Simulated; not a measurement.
Fields on a plane of W5Si3 (space group I4/mcm)

```xyz
16
Lattice="-4.7980 4.7980 2.4649 4.7980 -4.7980 2.4649 4.7980 4.7980 -2.4649" Properties=species:S:1:pos:R:3 pbc="T T T"
Si     0.0000     0.0000     3.6973
Si     0.0000     0.0000     1.2324
Si     3.1846     1.6134     0.0000
Si     1.6134     3.1846     2.4649
Si     3.1846    -1.6134     2.4649
Si     1.6134     6.4114     0.0000
W      4.0765     2.6477     2.4649
W      0.7215     2.1503     0.0000
W     -2.6477     4.0765     2.4649
W      7.4457     0.7215     0.0000
W     -0.7215     2.1503     2.4649
W      5.5195     2.6477     0.0000
W      2.1503     0.7215     2.4649
W      2.6477     4.0765     0.0000
W      0.0000     4.7980     1.2324
W      4.7980     0.0000     1.2324
```

The slice is a (100) plane (indices of the conventional cell) through the point (0.168, 0.332, 0.500) (fractional), spanned by u = [110] and v = [101] in vectors of this cell: u (4.93 Å) and v (9.60 Å, at 90° to u). It covers one period; positions are fractions (u, v).

Atoms on it: Si at (0.00, 0.00); Si at (0.50, 0.66). Other atoms lie within 1 Å of the plane.

Method: PBEsol (plane waves to 420 eV, PAW, scalar-relativistic). k mesh 9×9×9. These are valence fields of a PAW run, semicore shells included where kept as valence: close to a nucleus they are smooth pseudo fields. Spin-orbit coupling is left out, though W is heavy. This structure of W5Si3 comes from the Materials Project and wasn't matched to a measured cell, so whether it has been observed is unchecked. W5Si3 is run without spin polarisation. W5Si3 was relaxed with its symmetry unable to fall.

```
|x574111475|
|8863010368|
|4444111444|
|0135555531|
|1036888630|
|23583x3853|
|45570x0755|
|2115757511|
|3103787301|
|1122111221|
|2230595032|
|2340797043|
|0042383240|
|9514000415|
|9704323407|
|7303212303|
|2221121122|
|9840131048|
|x462121264|
|xx7655567x|
```
Scale: ten equal steps from 0.17 (start of '0') to 0.72 (end of '9'), in the order '0123456789'. Values: electron localisation function (ELF). The map has 10 points along u (one character each, u = 0 at the left) and 20 along v (v = 0 in the bottom row). Points within 0.5 Å of a nucleus are blanked (x), as the pseudised field means little there.

```
v \ u  0.00  0.10  0.20  0.30  0.40  0.50  0.60  0.70  0.80  0.90
-----  ----  ----  ----  ----  ----  ----  ----  ----  ----  ----
0.90      x   7.4  12.1  11.4   5.5  <5.0   5.5  11.4  12.1   7.4
0.80   <5.0   7.5  11.8  12.9  11.2   9.8  11.3  12.9  11.8   7.5
0.70    6.3   9.0  12.1   6.4     x     x     x   6.4  12.1   9.0
0.60      x  <5.0  10.7   9.0     x     x     x   9.0  10.7  <5.0
0.50   <5.0   5.2  11.3  11.3   5.2  <5.0   5.2  11.3  11.3   5.2
0.40   11.8  12.8  12.8  <5.0     x     x     x  <5.0  12.8  12.8
0.30      x     x   6.6  11.7   8.7   5.7   8.7  11.7   6.6     x
0.20      x     x   8.1  12.5  10.3   8.2  10.3  12.5   8.1     x
0.10      x   7.1  11.9   9.9  <5.0     x  <5.0   9.9  11.9   7.1
0.00      x     x     x  12.3  10.4   8.4  10.4  12.3     x     x
```

Values: electrostatic potential energy of an electron, from the cell's mean, in eV. Points within 1 Å of a nucleus are blanked (x), as the pseudised field means little there. Values under 5 eV are set to 5. The zero, the cell's mean, hangs on the PAW cores.
